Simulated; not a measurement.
**Trial structures of KNa₄Cl₅**

KNa₄Cl₅ was placed in 6 structures, taken from a database of computed structures, borrowed from other compounds or built from prototypes, and relaxed with PBEsol and then r2SCAN+rVV10 in a PAW code, symmetry kept. Energies are static, from a final single point; gaps are the least over its mesh and special points. Computed values for non-magnetic cells; some structures come from databases, others from prototypes and may be hypothetical.

```
                        start  ends in  volume (Å³/atom)  energy, r2SCAN+rVV10 (meV/atom)  gap, r2SCAN+rVV10 (eV)  shaken (PBEsol)
database cell C2/m (10 atoms)     C2/m             23.29                                7                    5.84       not tested
database cell R-3m (10 atoms)     R-3m             23.16                                0                    5.83       not tested
database cell Immm (10 atoms)     Immm             23.43                               11                    5.78       not tested
      MgZn4Ag5 type (No. 123)   P4/mmm             21.43                              129                    5.00       not tested
       MnCd4S5 type (No. 160)      R3m             31.16                              147                    4.93       not tested
        LiNi4O5 type (No. 87)     I4/m             23.45                               13                    5.82       not tested
```
Energies count from the lowest cell; the last column tells what a randomly displaced small cell does when relaxed without symmetry, which tests only the distortions that fit it.

The two lowest cells, from database cell R-3m (10 atoms) and database cell C2/m (10 atoms), differ by 7 meV an atom, too little for a functional to decide. Other structures, not tried here, could lie lower.

The cells in order of energy (the first three):
- database cell R-3m (10 atoms): R-3m, 23.16 Å³ an atom. Around K lie 6 Cl at 3.05 Å; around Na lie 6 Cl at 2.80–2.81 Å; around Na lie 6 Cl at 2.81 Å; around Cl lie 3 Na at 2.80 Å and 3 K at 3.05 Å; around Cl lie 6 Na at 2.81 Å.
- database cell C2/m (10 atoms): C2/m, 23.29 Å³ an atom. Around K lie 6 Cl at 2.98–3.01 Å; around Na lie 6 Cl at 2.76–2.86 Å; around Na lie 6 Cl at 2.76–2.93 Å; around Cl lie 5 Na at 2.76–2.86 Å and 1 K at 2.98 Å; around Cl lie 4 Na at 2.76–2.93 Å and 2 K at 3.01 Å; around Cl lie 6 Na at 2.82 Å.
- database cell Immm (10 atoms): Immm, 23.43 Å³ an atom. Around K lie 6 Cl at 2.89–3.02 Å; around Na lie 6 Cl at 2.79–2.89 Å; around Na lie 6 Cl at 2.75–2.89 Å; around Cl lie 4 Na at 2.75–2.89 Å and 2 K at 3.02 Å; around Cl lie 6 Na at 2.79–2.89 Å; around Cl lie 2 K at 2.89 Å and 4 Na at 2.89 Å.

The lowest symmetric cell:
```
CELL_PARAMETERS angstrom
2.00837 1.15953 16.57230
-2.00837 1.15953 16.57230
0.00000 -2.31906 16.57230
ATOMIC_POSITIONS crystal
K 0.00000 0.00000 0.00000
Na 0.40469 0.40469 0.40469
Na 0.80158 0.80158 0.80158
Na 0.19842 0.19842 0.19842
Na 0.59531 0.59531 0.59531
Cl 0.29357 0.29357 0.29357
Cl 0.50000 0.50000 0.50000
Cl 0.89686 0.89686 0.89686
Cl 0.70643 0.70643 0.70643
Cl 0.10314 0.10314 0.10314
```

Wall times with 10 atoms in the input: PBEsol relaxation (6 runs), 9 to 94 s each; r2SCAN+rVV10 single point (6 runs), 16 to 89 s each; r2SCAN+rVV10 relaxation (6 runs), 44 s to 2.8 min each. They ran on 4 threads of Arm Neoverse V1 or Arm Neoverse V2. Launch command: `dft run input.yaml --threads 4 --pin off --max-ram 4608MiB --backend cpu --events-out ev --progress --plain --runs-dir out`. The times give a sense of scale, and aren't a controlled comparison. The hosts were shared, and the program was a development build.
